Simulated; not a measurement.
Input file for the program:

Input:
```yaml
crystal:
  lattice:
    - [11.2676298854, 0.0, 0.0]
    - [0.0, 3.8825941398, 0.0]
    - [0.0, 0.0, 4.5424583237]
  atoms:
    - { symbol: Ge, position: [0.1281804885, 0.25, 0.119646782] }
    - { symbol: Ge, position: [0.8718195115, 0.75, 0.880353218] }
    - { symbol: Ge, position: [0.3718195115, 0.75, 0.619646782] }
    - { symbol: Ge, position: [0.6281804885, 0.25, 0.380353218] }
    - { symbol: Se, position: [0.8520994225, 0.25, 0.5013733888] }
    - { symbol: Se, position: [0.1479005775, 0.75, 0.4986266112] }
    - { symbol: Se, position: [0.6479005775, 0.75, 0.0013733888] }
    - { symbol: Se, position: [0.3520994225, 0.25, 0.9986266112] }
kpoints:
  mp_grid: { grid: [3, 7, 6] }
basis: { xc_grid: 2 }
hamiltonian:
  xc: pbe
  pseudopotentials: { paw: { folder: ./paw }, kind: paw }
scf:
  occupations: { method: gaussian, width: 0.01 }
relax:
  f_tol: 0.01
  max_steps: 60
  cell: { stress_tol: 0.008 }
output: { eigenvalues: true }
```

Output (shortened):

```
Pseudopotential: Ge, paw, valence charge 14
Pseudopotential: Se, paw, valence charge 16
Functional definition: PBE
Crystal: 8 atoms, lattice volume = 198.722 Å³
Basis set: ecut = 420 eV, 3859 PW (Γ), exchange–correlation on 160×54×64 points (8 copies of the dense FFT grid, shifted against one another)
Bands: 72, of which v1, the nominal top of the filled ones, is band 60 counted from 1 (59 counted from 0)
Symmetry: 8 space group operations
Space group: Pnma (ITA 62), of the structure as read, at distance tolerance 5.8e-5 Å
k-points: 32 of 126
SCF 1 converged in 9 iterations: F = -39058.134687 eV  dr2 = 6.19e-9
relax step   1: F+E_penalty+E_count = -39058.13468667 eV  Δ(F+E_penalty+E_count) = +0.000e0 eV  max|allowed force component| = 1.659e-2 eV/Å  Δτ_max = 0.0000 Å  P = -0.059 GPa  Ω = 198.722 Å³  (9 SCF iters, dr2 threshold 1.00e-7 eV, accepted)
Crystal: 8 atoms, lattice volume = 196.365 Å³
Basis set: ecut = 420 eV, 3819 PW (Γ), exchange–correlation on 160×54×64 points (8 copies of the dense FFT grid, shifted against one another)
SCF 2 converged in 7 iterations: F = -39058.135455 eV  dr2 = 1.12e-8
relax step   2: F+E_penalty+E_count = -39058.13545518 eV  Δ(F+E_penalty+E_count) = -7.685e-4 eV  max|allowed force component| = 1.630e-2 eV/Å  Δτ_max = 0.0250 Å  P = +0.081 GPa  Ω = 196.365 Å³  energy of the carried Pulay correction = +2.705e-4 eV  (7 SCF …
Crystal: 8 atoms, lattice volume = 197.152 Å³
Basis set: ecut = 420 eV, 3839 PW (Γ), exchange–correlation on 160×54×64 points (8 copies of the dense FFT grid, shifted against one another)
SCF 3 converged in 5 iterations: F = -39058.135898 eV  dr2 = 7.50e-8
relax step   3: F+E_penalty+E_count = -39058.13589764 eV  Δ(F+E_penalty+E_count) = -4.425e-4 eV  max|allowed force component| = 7.038e-3 eV/Å  Δτ_max = 0.0120 Å  P = -0.026 GPa  Ω = 197.152 Å³  energy of the carried Pulay correction = +1.799e-4 eV  (5 SCF …
Crystal: 8 atoms, lattice volume = 197.112 Å³
SCF 4 converged in 6 iterations: F = -39058.135940 eV  dr2 = 1.18e-9
relax step   4: F+E_penalty+E_count = -39058.13594050 eV  Δ(F+E_penalty+E_count) = -4.285e-5 eV  max|allowed force component| = 1.810e-3 eV/Å  Δτ_max = 0.0033 Å  P = -0.004 GPa  Ω = 197.112 Å³  energy of the carried Pulay correction = +1.844e-4 eV  (6 SCF …
Crystal: 8 atoms, lattice volume = 196.983 Å³
SCF 5 converged in 7 iterations: F = -39058.135979 eV  dr2 = 1.16e-10
relax step   5: F+E_penalty+E_count = -39058.13597867 eV  Δ(F+E_penalty+E_count) = -3.818e-5 eV  max|allowed force component| = 1.865e-3 eV/Å  Δτ_max = 0.0032 Å  P = -0.008 GPa  Ω = 196.983 Å³  energy of the carried Pulay correction = +1.993e-4 eV  (7 SCF …
Crystal: 8 atoms, lattice volume = 196.892 Å³
Basis set: ecut = 420 eV, 3831 PW (Γ), exchange–correlation on 160×54×64 points (8 copies of the dense FFT grid, shifted against one another)
SCF 6 converged in 6 iterations: F = -39058.135990 eV  dr2 = 1.05e-10
relax step   6: F+E_penalty+E_count = -39058.13599012 eV  Δ(F+E_penalty+E_count) = -1.145e-5 eV  max|allowed force component| = 2.175e-3 eV/Å  Δτ_max = 0.0004 Å  P = +0.010 GPa  Ω = 196.892 Å³  energy of the carried Pulay correction = +2.097e-4 eV  (6 SCF …
Crystal: 8 atoms, lattice volume = 196.919 Å³
SCF 7 converged in 5 iterations: F = -39058.135989 eV  dr2 = 1.41e-10
relax step   7: F+E_penalty+E_count = -39058.13598933 eV  Δ(F+E_penalty+E_count) = +7.918e-7 eV  max|allowed force component| = 1.165e-4 eV/Å  Δτ_max = 0.0002 Å  P = +0.000 GPa  Ω = 196.919 Å³  energy of the carried Pulay correction = +2.066e-4 eV  (5 SCF …
Crystal: 8 atoms, lattice volume = 196.919 Å³
Basis set: ecut = 420 eV, 3831 PW (Γ), exchange–correlation on 150×54×64 points (8 copies of the dense FFT grid, shifted against one another)
SCF 8 converged in 6 iterations: F = -39058.135783 eV  dr2 = 4.60e-13
relax step   8: F+E_penalty+E_count = -39058.13578256 eV  Δ(F+E_penalty+E_count) = +2.068e-4 eV  max|allowed force component| = 1.523e-4 eV/Å  Δτ_max = 0.0000 Å  P =  0.000 GPa  Ω = 196.919 Å³  stress off target by 8.35e-4 GPa  SCF on the basis re-selected at …
SCF converged after 6 iterations
Stability not checked: this state was not tested for a lower state beside it, because too few of the mixer's solves of this state at the end of the SCF gave a …
Free energy (F): -39058.135783 eV
Harris-Foulkes:  -39058.135783 eV  (|F-HF|=7.28e-12)
Internal energy: -39058.135783 eV  (E = F + TS)
E sigma→0 (E₀):  -39058.135783 eV
Fermi energy:    7.862112 eV
--- Per-component energies (eV) ---
  E_band       = -2207.468110
  E_kinetic    = 803.435024
  E_local      = -19461.387379  (includes V_loc(G=0)·N_el)
  E_nonlocal   = -566.722436
  E_hartree    = 9755.417175
  E_xc         = -626.831181
  E_vxc        = -620.108587  (∫ρ·V_xc dr)
  E_paw        = -16548.262926  (= ΣΔE_a)
  E_vpaw       = -1873.517568  (= ΣTr[D̂ρ^β])
  E_aug_tail   = -0.001558  (compensation charges beyond the density's cutoff)
  E_ewald      = -12413.782503
  E_smearing   =  0.000000  (= −TS)
  E_closure    =  0.000000  (closes the sum)
  Σ components = -39058.135783   (vs F -39058.135783, Δ=0.00e0)
--- Forces (eV/Å), atoms counted from 1 ---
  atom   1  Ge     0.00002969     0.00000000    -0.00005185
  atom   2  Ge    -0.00002969     0.00000000     0.00005185
  atom   3  Ge    -0.00002969     0.00000000    -0.00005185
  atom   4  Ge     0.00002969     0.00000000     0.00005185
  atom   5  Se     0.00015226     0.00000000    -0.00004860
  atom   6  Se    -0.00015226     0.00000000     0.00004860
  atom   7  Se    -0.00015226     0.00000000    -0.00004860
  atom   8  Se     0.00015226     0.00000000     0.00004860
  max |Σ_I F_I| component: 1.08e-19 eV/Å
--- Stress (GPa, compression-positive) ---
        0.000835       0.000000       0.000000
        0.000000      -0.000834       0.000000
        0.000000       0.000000      -0.000254
  P = ⅓ Tr σ = -0.0001 GPa (-0.001 kbar)
--- Band table (eV; the first three rows and the last of 32) ---
  k-point 0: bands = ["-40.0498", "-40.0497", "-40.0496", "-40.0496", "-40.0488", "-40.0487", "-40.0485", "-40.0484", "-40.0119", "-40.0117", "-40.0116", "-40.0115", "-40.0085", "-40.0083", "-40.0083", "-40.0082", "-39.9967", "-39.9966", "-39.9963", …
  k-point 1: bands = ["-40.0497", "-40.0497", "-40.0497", "-40.0496", "-40.0487", "-40.0487", "-40.0485", "-40.0485", "-40.0119", "-40.0117", "-40.0116", "-40.0115", "-40.0085", "-40.0084", "-40.0083", "-40.0082", "-39.9966", "-39.9966", "-39.9963", …
  k-point 2: bands = ["-40.0497", "-40.0497", "-40.0497", "-40.0496", "-40.0487", "-40.0486", "-40.0485", "-40.0485", "-40.0118", "-40.0117", "-40.0116", "-40.0115", "-40.0084", "-40.0084", "-40.0083", "-40.0082", "-39.9966", "-39.9965", "-39.9964", …
  k-point 31: bands = ["-40.0498", "-40.0498", "-40.0498", "-40.0498", "-40.0483", "-40.0483", "-40.0483", "-40.0483", "-40.0117", "-40.0117", "-40.0116", "-40.0116", "-40.0084", "-40.0084", "-40.0084", "-40.0084", "-39.9963", "-39.9963", "-39.9963", …
--- Relaxed structure (7 steps of the walk, 7 accepted, 1 SCFs on fresh bases) ---
  F+E_penalty+E_count = -39058.13578256 eV   max|allowed force component| = 1.523e-4 eV/Å   (the final SCF, on the basis selected at the relaxed cell)
  cell:  # Å, volume = 196.9193 Å³
    - [11.216656325718807, 0.0, 0.0]
    - [0.0, 3.8841750061334306, 0.0]
    - [0.0, 0.0, 4.51987109642619]
  atoms:
    - { symbol: Ge, position: [0.12734190614768925, 0.24999999999999997, 0.12026767296042787] }
    - { symbol: Ge, position: [0.872658093852311, 0.7499999999999999, 0.8797323270395719] }
    - { symbol: Ge, position: [0.3726580938523107, 0.7499999999999999, 0.620267672960428] }
    - { symbol: Ge, position: [0.6273419061476893, 0.24999999999999997, 0.37973232703957216] }
    - { symbol: Se, position: [0.8527755189070458, 0.24999999999999997, 0.49838582688907523] }
    - { symbol: Se, position: [0.1472244810929545, 0.7499999999999999, 0.5016141731109247] }
    - { symbol: Se, position: [0.6472244810929545, 0.7499999999999999, -0.0016141731109247542] }
    - { symbol: Se, position: [0.35277551890704545, 0.24999999999999997, 1.0016141731109245] }
```

Cost: around 5 core-minutes (rough) on shared cores.

Symmetry was held in the PBE relaxation. A crystal of weakly bound layers computed without a dispersion correction: the cell and the soft elastic constants depend strongly on that. Spin–orbit coupling is left out wherever it is not named.

Potentials: the earlier of the program's two PAW sets.

The program is a plane-wave DFT code.
